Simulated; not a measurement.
# Ni₂C: reading a single point

```
Ni C
1.0
     4.69398    0.00000    0.00000
     0.00000    4.24566    0.00000
     0.00000    0.00000    2.81818
Ni C
4 2
Cartesian
  3.0922 1.0739 0.0000
  1.6018 3.1717 0.0000
  0.7452 1.0489 1.4091
  3.9488 3.1968 1.4091
  0.0000 0.0000 0.0000
  2.3470 2.1228 1.4091
```

Single point with PBE, no spin polarisation. Cutoff 420 eV, PAW datasets, 7×7×11 Γ-centred k mesh, fermi-dirac filling (width 0.1 eV).

**Formation energy.** 0.20 eV an atom against the elements' usual phases (free molecules for gases, crystals otherwise, with no correction for O₂ or N₂), so at this geometry it isn't bound against them. Relaxing would lower it.
**Stress.** The pressure is 3.2 GPa (compression positive), so with the atoms held at these fractions the cell would first expand. The principal stresses 0.7, 2.2, 6.7 GPa differ, so its shape would change too.
**Forces.** The largest is on Ni3 (and as large on other atoms): 0.37 eV/Å, components (0.25, -0.28, 0.00). It makes 82° with the line to a nearest neighbour, C5 at 1.91 Å.
**At the Fermi level.** It is a metal, with about 1.4 states/eV a cell as the mean within 0.25 eV of the Fermi level, mostly Ni d (61 %) and C p (26 %).
**Contacts.** Ni–C at 1.91 Å: least valence density 0.81 e/Å³ and ELF 0.42 there. Both are smooth PAW fields, read partly inside the augmentation spheres.

Origin: a known structure type with other elements, at an estimated volume, so it need not be a known compound. Caveats: no spin polarisation, so a magnetic state may lie lower.

Time and hardware: the run behind this (6 atoms in its input) took 1.7 min of wall time on one thread (processor not recorded). The program was a development build.
